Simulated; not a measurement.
A structure of HgSe relaxed with PBEsol (plane waves to 420 eV, PAW, scalar-relativistic); single points at other levels follow on the same geometry (PAW; PBEsol+SOC at 420 eV on a 9×9×4 k-mesh; spin-orbit coupling only where +SOC is written). Space group P3₂21 (No. 154).

```cif
data_Hg3Se3
_chemical_formula_sum 'Hg3 Se3'
_space_group_name_H-M_alt 'P3221'
_space_group_IT_number 154
_space_group_name_Hall 'P 32 2"'
_cell_length_a 4.25781
_cell_length_b 4.25781
_cell_length_c 9.67414
_cell_angle_alpha 90.000
_cell_angle_beta 90.000
_cell_angle_gamma 120.000
loop_
_atom_site_label
_atom_site_type_symbol
_atom_site_symmetry_multiplicity
_atom_site_Wyckoff_symbol
_atom_site_fract_x
_atom_site_fract_y
_atom_site_fract_z
_atom_site_occupancy
Hg1 Hg 3 a 0.32604 0.32604 0.00000 1
Se1 Se 3 b 0.47327 0.47327 0.50000 1
```

```csv
level,gap (eV),kind,conduction minimum
PBEsol,0.60,indirect,Γ
PBEsol+SOC,[?],[?],[?]
```

Task: Complete the blanks.

Result: 
- PBEsol+SOC, gap (eV): 0.57
- PBEsol+SOC, kind: indirect
- PBEsol+SOC, conduction minimum: Γ

The shift from spin-orbit coupling is approximate. No spin polarisation in the result.

The run could not lose the symmetry of its start; a randomly shaken copy of 12 atoms returns to this structure.

The first start was generated by placing the elements on the sites of a structure type. Materials Project lists a structure of HgSe in the same space group, P3₂21 (No. 154); the sites were not compared with it, nor with measured phases. Known forms of HgSe include space group No. 216.
